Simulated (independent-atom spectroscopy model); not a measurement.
**Neutron scattering length density of IO₂**

Material: IO₂, density 5.375 g/cm³ (from a DFT-relaxed cell). Computed from tabulated neutron scattering lengths and cross sections; absorption goes as the wavelength, and magnetic scattering is left out.

Wavelength 2.36 Å.

```
Scattering length density                                : 3.44 × 10⁻⁶ Å⁻²
Critical q                                               : 0.0132 Å⁻¹
Absorption coefficient                                   : 0.164 cm⁻¹
Incoherent coefficient                                   : 0.00631 cm⁻¹
N × coherent cross section (no crystal structure)        : 0.244 cm⁻¹
1/e length, absorption and incoherent                    : 58.6 mm
X-ray scattering length density at Cu Kα (rₑNΣf₁, Henke) : 39.6 × 10⁻⁶ Å⁻²
```
